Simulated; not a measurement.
ZrIr$_{3}$ (Cu3Au type, Pm-3m) at seven volumes, the unnamed program at the PBE level (PAW), scaled uniformly. One row is withheld.

| V (Å³/atom) | P (GPa) |
|---|---|
| 14.309 | ? |
| 14.781 | 19.35 |
| 15.253 | 8.84 |
| 15.725 | 0.00 |
| 16.196 | -7.43 |
| 16.668 | -13.67 |
| 17.140 | -18.91 |

### Question
Fit the shown pressures and predict the withheld one.

### Answer
P = (3/2)B₀(x^(7/2) − x^(5/2))[1 + (3/4)(B′ − 4)(x − 1)] with x = (V₀/V)^(2/3). Least squares on the six rows gives V₀ = 15.725 Å³/atom, B₀ = 270 GPa, B′ = 4.79. At V = 14.309, x = 1.0649 and P = 31.96 GPa. The run itself gave 31.84 GPa.

The workflow started from a Materials Project entry (that database holds measured and hypothetical structures alike); the Crystallography Open Database files this formula in space group No. 221, but the cells were not matched. Whether it is the stable phase at ambient conditions was not checked. The cell was relaxed with PBE under the symmetry of its start; of distortions, only those at the zone centre were tested. The run is not spin-polarised. Scalar-relativistic: spin–orbit coupling is off unless named, which matters more the heavier the elements.

Potentials: the later of the program's two PAW sets.
